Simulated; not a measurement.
Li₃Sb:
```yaml
crystal:
  lattice:
    - [4.65795, 0.00000, 0.00000]
    - [-2.32897, 4.03390, 0.00000]
    - [0.00000, 0.00000, 8.29140]
  atoms:
    - { symbol: Li, position: [0.33333, 0.66667, 0.91219] }
    - { symbol: Li, position: [0.66667, 0.33333, 0.08781] }
    - { symbol: Li, position: [0.66667, 0.33333, 0.41219] }
    - { symbol: Li, position: [0.33333, 0.66667, 0.58781] }
    - { symbol: Li, position: [0.00000, 0.00000, 0.25000] }
    - { symbol: Li, position: [0.00000, 0.00000, 0.75000] }
    - { symbol: Sb, position: [0.66667, 0.33333, 0.75000] }
    - { symbol: Sb, position: [0.33333, 0.66667, 0.25000] }
```

Relaxed with HSE06. Special points in fractions of this cell's reciprocal vectors: Γ (0.000, 0.000, 0.000); M (0.500, 0.000, 0.000); K (0.333, 0.333, 0.000); A (0.000, 0.000, 0.500); L (0.500, 0.000, 0.500); H (0.333, 0.333, 0.500).

### Question
List the band energies nearest the valence-band maximum at these points for plane-wave PAW HSE06.

### Answer
In eV from the valence-band maximum; about four levels below and three above (degenerate sets whole), none deeper than 8.9 eV; points with the same levels are listed once.

| k | below | above |
|---|---|---|
| Γ | -0.49 -0.49 0.00 0.00 | 2.48 3.60 3.70 3.70 |
| M | -2.16 -1.91 -1.57 -0.99 | 2.27 2.63 3.79 |
| K | -2.98 -2.98 -1.85 -1.67 -1.67 | 0.92 5.17 5.17 |
| A | -0.25 -0.25 -0.25 -0.25 | 3.61 3.61 3.63 3.63 3.63 3.63 |
| L | -1.52 -1.52 -1.47 -1.47 | 1.97 1.97 3.91 3.91 |
| H | -2.65 -2.65 -1.33 -1.33 | 2.71 2.71 3.64 3.64 |

Space group P6_3/mmc. The workflow started from a Materials Project entry (that database holds measured and hypothetical structures alike); the Crystallography Open Database files this formula in space group No. 194, but the cells were not matched. Its standing as an ambient phase is unchecked. Symmetry was held in the HSE06 relaxation; whether a distortion lowers the energy is not shown. The hybrid was solved on a coarse mesh, the path and, where they were found, the r²SCAN edge points; its band edges are the extreme levels among these. Scalar-relativistic: spin–orbit coupling is off unless named, which matters more the heavier the elements.

Potentials: the later of the program's two PAW sets.
